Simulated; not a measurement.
Relaxed-ion elastic tensor of RbCdF₃ (cubic perovskite, space group No. 221) in GPa (Voigt order), PBEsol in a plane-wave PAW code; density 4.93 g/cm³, 17.16 Å³ per atom.

```
 117  35.1  35.1   0.0   0.0   0.0
35.1   117  35.1   0.0   0.0   0.0
35.1  35.1   117   0.0   0.0   0.0
 0.0   0.0   0.0  16.8   0.0   0.0
 0.0   0.0   0.0   0.0  16.8   0.0
 0.0   0.0   0.0   0.0   0.0  16.8
```

Q: Is the crystal mechanically stable?

A: Yes: the smallest eigenvalue of C is 16.8 GPa.

Q: Work out the Voigt, Reuss and Hill averages.

A: K_V = 62.2, K_R = 62.2, K_H = 62.2; G_V = 26.4, G_R = 21.9, G_H = 24.2 GPa.

Q: Give Young's modulus, Poisson's ratio, Pugh's ratio and the universal anisotropy index.

A: E = 9KG/(3K + G) = 64.2 GPa; ν = 0.33; K/G = 2.58 (ductile by the Pugh limit of 1.75); A_U = 5G_V/G_R + K_V/K_R − 6 = 1.01.

Q: Estimate the sound speeds and the Debye temperature.

A: v_l = √((K + 4G/3)/ρ) = 4380 m/s, v_t = √(G/ρ) = 2210 m/s, mean 2480 m/s; Θ = (h/k)(3n/4πV)^(1/3) v_m = 286 K.

Q: Give the Zener ratio and Young's modulus along [100], [110] and [111].

A: A = 2C44/(C11 − C12) = 0.41; 1/E = S11 − 2(S11 − S12 − S44/2)Γ with Γ = 0, 1/4, 1/3 gives 100, 53.4, 46.2 GPa.

Q: Solve the Christoffel equation for the three sound speeds along [100], [110], [111].

A: Eigenvalues of C_ijkl n_j n_l equal ρv². In km/s, slowest first: [100] 1.84, 1.84, 4.86; [110] 1.84, 2.87, 4.33; [111] 2.58, 2.58, 4.14.

Space group Pm-3m (cubic perovskite). The workflow started from a Materials Project entry (that database holds measured and hypothetical structures alike); the Crystallography Open Database copy checked does not list it. Its standing as an ambient phase is unchecked. The PBEsol relaxation kept the symmetry of its start; its stability against distortions is not shown here.

Potentials: the later of the program's two PAW sets.
